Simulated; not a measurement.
## AuCl: how the result moves with the method

The cell: AuCl in a typed cell, space group R3m, 2 atoms, 20.80 Å³ an atom.

```xyz
2
Lattice="0.0000 2.7500 2.7500 2.7500 0.0000 2.7500 2.7500 2.7500 0.0000" Properties=species:S:1:pos:R:3 pbc="T T T"
Au    0.0000    0.0000    0.0000
Cl    1.2413    1.2413    1.2413
```

Calculated by all-electron LAPW (development build of 0.2): PBE, scalar-relativistic, point nuclei, basis target 0.25 meV an atom. Sampling: 3×3×3 Γ-centred k-points, Fermi–Dirac smearing of 0.05 eV. No spin polarisation. This is a sparse mesh, and the values belong to it. Atoms are numbered as listed.

(1) What forces and stress does this run give?

(2) Against the first run, what changes with Dirac core shells (Au 2p 3d 3p)?

Answers

(1) 
Forces in eV/Å:
```
Au1 -1.101 -1.101 -1.101
Cl2  1.101  1.101  1.101
```

Pressure 23.81 GPa; stress xx yy zz yz xz xy (GPa, compression positive): 23.81 23.81 23.81 8.25 8.25 8.25.

(2) The pressure goes from 23.81 to 23.87 GPa (+0.053), and the forces change by 0.005 eV/Å (r.m.s. over the atoms).

Time and hardware: of two timed runs behind this (PBE single point; inputs of 2 atoms), the shorter took 8 s of wall time and the longer 9 s, on one thread (processor not recorded). The hosts were shared with other jobs, which can slow a run.
